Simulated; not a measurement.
Ge in space group Ia-3 (No. 206; Ge on 16c) at seven volumes, DFT-PBEsol with PAW potentials, atoms relaxed at each in a fixed cubic cell. One row is withheld.

```tsv
V (Å³/atom)	P (GPa)
19.017	?
19.644	4.55
20.271	2.11
20.898	0.01
21.525	-1.82
22.152	-3.35
22.779	-4.65
```

**Question.** Fit the shown pressures and predict the withheld one.

**Answer.** Third-order Birch–Murnaghan: P = (3/2)B₀(x^(7/2) − x^(5/2))[1 + (3/4)(B′ − 4)(x − 1)] with x = (V₀/V)^(2/3). Least squares on the six rows gives V₀ = 20.897 Å³/atom, B₀ = 64.74 GPa, B′ = 4.19. At V = 19.017, x = 1.0649 and P = 7.44 GPa. The run itself gave 7.43 GPa.

The workflow started from a Materials Project entry (that database holds measured and hypothetical structures alike); the Crystallography Open Database copy checked does not list it. It is not the phase usual at ambient conditions (space group No. 227). Symmetry was held in the PBEsol relaxation; whether a distortion lowers the energy is not shown.

Potentials: the earlier of the program's two PAW sets. The files were generated under PBE; for other functionals the program regenerates the frozen cores, and for LDA and PBEsol the local potential too.
